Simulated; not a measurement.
One crystal and one scan (energy against volume) at two levels, PBE (plane waves to 420 eV, PAW, scalar-relativistic) and r2SCAN (plane waves to 500 eV, PAW, scalar-relativistic), each from its own relaxed cell and on its own mesh. The cell shown is that of PBE.

CdSiP2 (chalcopyrite)

```
CELL_PARAMETERS angstrom
     -2.86195     2.86195     5.29123
      2.86195    -2.86195     5.29123
      2.86195     2.86195    -5.29123
ATOMIC_POSITIONS crystal
  Cd 0.75000 0.25000 0.50000
  Cd 0.00000 0.00000 0.00000
  Si 0.25000 0.75000 0.50000
  Si 0.50000 0.50000 0.00000
  P  0.17057 0.12500 0.54557
  P  0.57943 0.62500 0.45443
  P  0.37500 0.82943 0.95443
  P  0.87500 0.42057 0.04557
```

E(V) scan at fixed shape, V₀ the volume above. The atoms relax within the cell's symmetry.

Energies are smeared free energies. CdSiP2 was relaxed with its symmetry unable to fall. Relaxed CdSiP2 has the space group of a phase filed in the COD or a table of measured cells, and wasn't matched to it further. With the shape held, the modulus is that of even scaling; a crystal free to change shape is softer. Percentages come from the unrounded values.

Results of PBE:

```
Item                                                                         Result
---------------------------------------------------------------------------  ------
Lattice constant a (Å)                                                        5.724
Lattice constant c (Å)                                                        10.58
Relaxed volume (Å³/atom)                                                      21.67
Bulk modulus at fixed cell shape B₀ (third-order Birch-Murnaghan fit) (GPa)    74.6
Pressure derivative B₀′ (fit)                                                   4.6
```

Problem. Estimate the r2SCAN values.

Solution. 
```
quantity                                                                     r2SCAN     PBE − r2SCAN
---------------------------------------------------------------------------  ------  ---------------
Lattice constant a (Å)                                                        5.694  +0.030 (+0.5 %)
Lattice constant c (Å)                                                        10.48   +0.10 (+1.0 %)
Relaxed volume (Å³/atom)                                                      21.24   +0.43 (+2.0 %)
Bulk modulus at fixed cell shape B₀ (third-order Birch-Murnaghan fit) (GPa)    82.9   -8.3 (-10.0 %)
Pressure derivative B₀′ (fit)                                                   4.4      +0.2 (+3 %)
```

PBE gives the higher value for: lattice constant a; lattice constant c; relaxed volume. PBE gives the lower value for: bulk modulus at fixed cell shape B₀. Neither level is exact: the differences show how much the result hangs on the functional.

(Under strain, the slope of the energy per volume gives the stress and its curvature an elastic modulus.)
